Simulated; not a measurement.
# Screening candidate structures of Hf4H3

Theory: DFT PBE, scalar-relativistic, plane waves, PAW. The screen uses 420 eV, coarse Γ-centred meshes (up to 0.6 Å⁻¹ on the start cell), Gaussian smearing of 0.2 eV, tolerances of 0.08 eV/Å and 0.8 GPa and 16 steps at most, with the symmetry of each start kept. No spin polarisation. Energies are free energies per atom, good to about 0.1 eV/atom between metallic cells, end volumes are rough, and groups of ends are read at 0.1 Å.

The candidates are structure types from databases with the species swapped, cells proposed by chemical analogy and random cells on Wyckoff sites, with guessed sizes.

| # | made from | sites | V start (Å³/atom) |
| --- | --- | --- | --- |
| 1 | random sites (P6/mmm) | Hf 3f, 1b; H 2e, 1a | 17.7 |
| 2 | random sites (P6mm) | Hf 1a, 1a, 2b; H 3c | 16.9 |
| 3 | random sites (P6/mmm) | Hf 2e, 2c; H 3f | 17.7 |
| 4 | random sites (P-62m) | Hf 1a, 3g; H 3f | 17.4 |
| 5 | random sites (P-6m2) | Hf 1a, 1c, 2h; H 1f, 1b, 1d | 16.3 |
| 6 | proposed by analogy (P3m1) | Hf 1a, 1b, 1c, 1b; H 1b, 1a, 1c | 13.9 |
| 7 | random sites (I4/mmm) | Hf 8h; H 2a, 4c | 15.6 |
| 8 | Ge3As4 cell (P-43m) | Hf 4e; H 3d | 15.5 |
| 9 | proposed by analogy (Pm-3m) | Hf 1a, 3c; H 3d | 13.9 |
| 10 | random sites (Pmmm) | Hf 4v; H 2i, 1h | 14.6 |
| 11 | random sites (F-43m) | Hf 16e; H 4d, 4a, 4b | 17.3 |
| 12 | random sites (P4/mmm) | Hf 4j; H 1b, 2h | 16.4 |
| 13 | random sites (Pm-3m) | Hf 3d, 1a; H 3c | 17.8 |
| 14 | Hf4N3 cell (I4/mmm) | Hf 4e, 4c; H 4d, 2b | 12.2 |
| 15 | random sites (P4mm) | Hf 4d; H 1b, 2c | 17.2 |
| 16 | Hf4Al3 cell (P6/mmm) | Hf 2e, 2d; H 3f | 15.4 |
| 17 | Nb3S4 cell (P-3m1) | Hf 2d, 2d; H 2c, 1b | 12.7 |
| 18 | random sites (P6/mmm) | Hf 2c, 1b, 1a; H 3g | 14.4 |
| 19 | random sites (P6mm) | Hf 1a, 3c; H 3c | 16.7 |
| 20 | proposed by analogy (P3m1) | Hf 1b, 1a, 1b, 1a; H 1a, 1b, 1a | 13.9 |
| 21 | random sites (P-6m2) | Hf 1d, 2h, 1f; H 2g, 1a | 17.9 |
| 22 | Zr3S4 cell (Cmmm) | Hf 4h, 4i; H 4f, 2a | 13.8 |
| 23 | random sites (Cmmm) | Hf 8n; H 4j, 2b | 17.6 |
| 24 | H3Pd4 cell (R-3m) | Hf 6c, 6c; H 6c, 3b | 11.9 |
| 25 | random sites (P4/mmm) | Hf 4o; H 2f, 1d | 15.3 |
| 26 | random sites (P6/mmm) | Hf 4h; H 2c, 1a | 16.3 |
| 27 | proposed by analogy (P-43m) | Hf 4e; H 3c | 13.9 |
| 28 | proposed by analogy (P-42m) | Hf 4n; H 1b, 1d, 1c | 13.9 |
| 29 | Al4C3 cell (R-3m) | Hf 6c, 6c; H 6c, 3a | 11.8 |
| 30 | Ti4H3 cell (P-42m) | Hf 4n; H 1a, 1c, 1d | 14.1 |

Question: What does the screen give?

Answer: The lowest end has space group P-42m (No. 111) and 14.2 Å³/atom; candidates 28 and 30 both fall into it. The lowest start before relaxing, candidate 30, is one of them. 2 other ends lie within 0.1 eV/atom of it, so the top isn't resolved yet.

| # | E start (eV/atom) | E end (eV/atom) | end group | V end (Å³/atom) | finished | same end as |
| --- | --- | --- | --- | --- | --- | --- |
| 30 | 0.00 | 0.00 | P-42m | 14.2 | yes | - |
| 28 | 0.02 | 0.00 | P-42m | 14.2 | yes | 30 |
| 6 | 0.08 | 0.04 | P3m1 | 14.0 | yes | - |
| 8 | 0.14 | 0.04 | P-43m | 14.3 | yes | - |
| 27 | 0.07 | 0.04 | P-43m | 14.2 | yes | 8 |
| 22 | 0.12 | 0.11 | Cmmm | 13.3 | yes | - |
| 29 | 0.53 | 0.11 | R-3m | 13.8 | yes | - |
| 24 | 0.24 | 0.11 | R-3m | 13.3 | yes | - |
| 14 | 0.18 | 0.12 | I4/mmm | 13.3 | yes | - |
| 20 | 0.14 | 0.12 | P3m1 | 14.2 | yes | - |
| 9 | 0.13 | 0.12 | Pm-3m | 13.4 | yes | - |
| 17 | 0.40 | 0.26 | P-3m1 | 13.6 | yes | - |
| 4 | 2.37 | 0.36 | P-62m | 15.5 | stopped early | - |
| 2 | 0.80 | 0.57 | P6mm | 18.4 | yes | - |
| 7 | 1.21 | 0.60 | I4/mmm | 15.3 | yes | - |
| 15 | 1.18 | 0.62 | P4/mmm | 15.4 | yes | - |
| 19 | 3.01 | 0.71 | P6mm | 15.6 | stopped early | - |
| 23 | 1.82 | 0.75 | Cmmm | 15.7 | yes | - |
| 10 | 1.86 | 0.83 | P4/mmm | 15.7 | yes | - |
| 12 | 1.78 | 0.89 | P4/mmm | 14.6 | yes | - |
| 25 | 5.63 | 0.95 | P4/mmm | 21.7 | yes | - |
| 18 | 1.09 | 1.04 | P6/mmm | 15.8 | yes | - |
| 16 | 1.11 | 1.08 | P6/mmm | 16.3 | yes | - |
| 13 | 1.28 | 1.25 | Pm-3m | 19.4 | yes | - |
| 3 | 1.73 | 1.47 | P6/mmm | 22.3 | yes | - |
| 11 | 1.96 | 1.53 | F-43m | 23.3 | yes | - |
| 26 | 2.48 | 1.53 | P6/mmm | 20.1 | yes | - |
| 1 | 2.33 | 1.63 | P6/mmm | 19.7 | yes | - |
| 21 | 3.67 | 1.78 | P-6m2 | 18.1 | yes | - |
| 5 | 2.21 | 1.87 | P-6m2 | 20.1 | yes | - |

Energies count from the lowest end; groups are read at 0.1 Å. Cells stopped early, at the step cap or the time limit, are upper bounds. Ends are matched loosely, so a merged end can be a slightly distorted copy, and ends listed apart can be strained forms of one structure.

These runs have no spin–orbit coupling, which can matter for Hf. With hydrogen, zero-point motion can shift such differences by 10 meV/atom or more. The runs shown took about 11 CPU minutes on AMD EPYC 9R45 96-Core Processor (Zen 5), a shared host. Some types were kept out of the candidates beforehand, so the set may lack a known form.
